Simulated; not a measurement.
hypothetical Pt (diamond)

```
CELL_PARAMETERS angstrom
      0.00000     2.88780     2.88780
      2.88780     0.00000     2.88780
      2.88780     2.88780     0.00000
ATOMIC_POSITIONS crystal
  Pt 0.25000 0.25000 0.25000
  Pt 0.00000 0.00000 0.00000
```

Computed with PBE (plane waves to 420 eV, PAW, scalar-relativistic). DFPT wavenumbers on a 14×14×14 k mesh, in cm⁻¹ and rounded to 5; i marks imaginary ones, q is in fractions of the reciprocal vectors of the cell shown, and the three acoustic modes at Γ are left out. The program warned that its band solver left a few bands short of their tolerance. Pt is run without spin polarisation. Pt was placed on the diamond prototype; in this space group it isn't among the measured cells at hand, so it is a hypothetical phase, unless it forms under other conditions; the measured ambient cells at hand have space group No. 225. Pt was relaxed with its symmetry unable to fall. Spin-orbit coupling is left out, though Pt is heavy.

Problem. Is the structure dynamically stable at Γ, L = (0.5, 0.0, 0.0), X = (0.5, 0.5, 0.0)?

Solution. No: at this level it has imaginary modes at both L and X, and none at Γ.

Problem. Predict the phonon wavenumbers at Γ, L = (0.5, 0.0, 0.0), X = (0.5, 0.5, 0.0).

Solution. 
```json
[
 {"q": "Γ", "wavenumbers (cm⁻¹)": "165 (×3)"},
 {"q": "L = (0.5, 0.0, 0.0)", "wavenumbers (cm⁻¹)": "30i (×2), 70, 150, 155 (×2)"},
 {"q": "X = (0.5, 0.5, 0.0)", "wavenumbers (cm⁻¹)": "30i (×2), 120 (×2), 165 (×2)"}
]
```
